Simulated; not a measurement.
TiCdO$_{3}$:
```cif
data_Cd6O18Ti6
_chemical_formula_sum 'Ti6 Cd6 O18'
_space_group_name_H-M_alt 'R-3 :H'
_space_group_IT_number 148
_space_group_name_Hall '-R 3'
_cell_length_a 5.23125
_cell_length_b 5.23125
_cell_length_c 14.80132
_cell_angle_alpha 90.000
_cell_angle_beta 90.000
_cell_angle_gamma 120.000
loop_
_atom_site_label
_atom_site_type_symbol
_atom_site_symmetry_multiplicity
_atom_site_Wyckoff_symbol
_atom_site_fract_x
_atom_site_fract_y
_atom_site_fract_z
_atom_site_occupancy
Ti1 Ti 6 c 0.00000 0.00000 0.14958 1
Cd1 Cd 6 c 0.00000 0.00000 0.36343 1
O1 O 18 f 0.34522 0.05614 0.09250 1
```
(The calculation used a cell of 10 atoms; values per cell refer to that cell.)

Relaxed with PBEsol.

### Question
Which orbitals make up the states near the band edges in PBEsol in a plane-wave PAW code?

### Answer
Top 1 eV of the valence band: O 2p 87 %, Cd 4d 6 %. Bottom 1 eV of the conduction band: Ti 3d 77 %, O 2p 12 %, Cd 5s 7 %. Projections are on Löwdin-orthogonalised atomic valence shells; empty p or d shells of many metals are not among them.

### Question
Tabulate the density of states.

### Answer
States/eV per cell of 10 atoms, in 0.25 eV bins, energy from the valence-band maximum.

```tsv
E (eV)	total	O 2p	Cd 4d	Ti 3d
-6.75	0.00	0.00	0.00	0.00
-6.50	14.48	2.02	11.97	0.22
-6.25	25.22	3.15	21.28	0.37
-6.00	22.63	2.10	20.02	0.26
-5.75	16.46	1.04	15.13	0.15
-5.50	1.21	0.05	1.14	0.01
-5.25	0.00	0.00	0.00	0.00
-5.00	0.00	0.00	0.00	0.00
-4.75	0.80	0.46	0.10	0.12
-4.50	5.61	3.21	0.70	0.88
-4.25	3.98	2.43	0.39	0.56
-4.00	4.88	3.19	0.41	0.62
-3.75	4.80	3.34	0.33	0.69
-3.50	5.23	3.68	0.39	0.82
-3.25	7.15	4.90	0.64	1.24
-3.00	7.32	4.98	0.72	1.22
-2.75	10.47	7.31	0.87	1.68
-2.50	11.55	8.41	0.81	1.62
-2.25	5.88	4.40	0.39	0.75
-2.00	5.41	4.20	0.26	0.64
-1.75	7.04	5.66	0.30	0.68
-1.50	9.94	8.14	0.37	0.87
-1.25	9.97	8.37	0.37	0.77
-1.00	8.81	7.37	0.45	0.60
-0.75	10.98	9.53	0.54	0.57
-0.50	10.54	9.11	0.61	0.55
-0.25	10.77	9.32	0.73	0.47
0.00	2.87	2.55	0.19	0.08
0.25	0.00	0.00	0.00	0.00
0.50	0.00	0.00	0.00	0.00
0.75	0.00	0.00	0.00	0.00
1.00	0.00	0.00	0.00	0.00
1.25	0.00	0.00	0.00	0.00
1.50	0.00	0.00	0.00	0.00
1.75	0.00	0.00	0.00	0.00
2.00	0.00	0.00	0.00	0.00
2.25	0.00	0.00	0.00	0.00
2.50	0.00	0.00	0.00	0.00
2.75	0.00	0.00	0.00	0.00
3.00	1.07	0.09	0.00	0.61
3.25	3.90	0.32	0.01	2.65
3.50	5.48	0.51	0.01	4.28
3.75	11.12	1.44	0.03	9.04
4.00	13.43	2.06	0.03	10.35
4.25	12.04	2.22	0.04	9.09
4.50	1.29	0.31	0.01	0.82
4.75	0.49	0.13	0.00	0.14
5.00	1.81	0.42	0.00	0.62
5.25	3.85	0.84	0.01	1.50
5.50	1.52	0.31	0.00	0.60
5.75	3.70	0.83	0.01	1.77
6.00	5.38	1.03	0.01	3.17
6.25	6.86	1.41	0.01	4.28
6.50	5.40	1.32	0.01	2.57
6.75	8.11	2.36	0.01	4.17
7.00	6.20	1.75	0.01	2.16
7.25	3.70	1.11	0.00	1.17
7.50	0.65	0.21	0.00	0.21
7.75	0.00	0.00	0.00	0.00
```

The first step of the workflow began from a Materials Project structure, measured or hypothetical; the Crystallography Open Database files this formula in space group No. 148, but the cells were not matched. Whether it is the stable phase at ambient conditions was not checked. Symmetry was held in the PBEsol relaxation; whether a distortion lowers the energy is not shown. No spin polarisation was allowed. Spin–orbit coupling is left out wherever it is not named.

Potentials: the later of the program's two PAW sets.
